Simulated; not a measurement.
BeAlNO in space group P3m1 (No. 156; Al on 1b, Be on 1c, O on 1b, N on 1c) at seven volumes, PBEsol in a plane-wave PAW code, shape and atoms relaxed at each. One row is withheld.

```tsv
V (Å³/atom)	P (GPa)	gap on the k-mesh (eV)
8.163	21.72	4.98
8.432	13.42	4.77
8.701	6.23	4.57
8.970	0.00	4.38
9.239	-5.40	4.19
9.508	?	?
9.777	-14.14	3.85
```

Q: Fit the shown pressures and predict the withheld one.

A: Third-order Birch–Murnaghan: P = (3/2)B₀(x^(7/2) − x^(5/2))[1 + (3/4)(B′ − 4)(x − 1)] with x = (V₀/V)^(2/3). Least squares on the six rows gives V₀ = 8.970 Å³/atom, B₀ = 193.1 GPa, B′ = 3.76. At V = 9.508, x = 0.9619 and P = -10.08 GPa. The run itself gave -10.08 GPa.

Q: Do the same for the gap.

A: A parabola in y = ln(V/V₀) gives E_g = 4.38 + (-6.3)y + (1)y² eV; at y = 0.0582 that is 4.02 eV. The run gave 4.02 eV.

The start of the workflow was typed in or built on a structure type; neither database checked (COD, Materials Project) lists it. Whether it is the stable phase at ambient conditions was not checked. The PBEsol relaxation kept the symmetry of its start; its stability against distortions is not shown here.

Potentials: the earlier of the program's two PAW sets. The files were generated under PBE; for other functionals the program regenerates the frozen cores, and for LDA and PBEsol the local potential too.
